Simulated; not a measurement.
Input:

KScS2O8:
Space group C2/m (No. 12); a = 8.485 Å, b = 5.296 Å, c = 7.923 Å, α = γ = 90.00°, β = 94.03°

| atom | site | symmetry | x | y | z |
|---|---|---|---|---|---|
| K | 2c | 2/m | 0.5000 | 0.5000 | 0.5000 |
| Sc | 2a | 2/m | 0.0000 | 0.0000 | 0.0000 |
| S | 4i | m | 0.3665 | 0.0000 | 0.2127 |
| O | 4i | m | 0.3127 | 0.0000 | 0.3818 |
| O | 8j | 1 | 0.4655 | 0.2274 | 0.1865 |
| O | 4i | m | 0.2353 | 0.0000 | 0.0791 |
(The calculation used a cell of 12 atoms; values per cell refer to that cell.)

This is the r²SCAN-relaxed structure.

Q: All from DFT-r²SCAN with PAW potentials, unless another level is named. Predict the Bader charges.

A: K +0.92, Sc +2.23, S +4.12, O -1.43 to -1.42 e.

The first step of the workflow began from a Materials Project structure, measured or hypothetical; the Crystallography Open Database copy checked does not list it. Whether it is the stable phase at ambient conditions was not checked. The r²SCAN relaxation kept the symmetry of its start; whether a distortion lowers the energy is not shown. The run is not spin-polarised.

Potentials: the later of the program's two PAW sets.
